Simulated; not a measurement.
ZnSe:
```xyz
2
Lattice="0.0000 2.8326 2.8326 2.8326 0.0000 2.8326 2.8326 2.8326 0.0000" Properties=species:S:1:pos:R:3 pbc="T T T"
Se     4.2490     4.2490     4.2490
Zn     0.0000     0.0000     0.0000
```

Relaxed with r²SCAN.

Q: Give charges and volumes of the independent atoms from Bader basins, r²SCAN (plane waves, PAW).

A: 

```tsv
atom	Bader charge (e)	Bader volume (Å³)
Se1	-0.83	30.8
Zn2	+0.83	14.7
```

Space group F-43m (zinc blende). The cell was relaxed with r²SCAN under the symmetry of its start.

Potentials: the later of the program's two PAW sets.
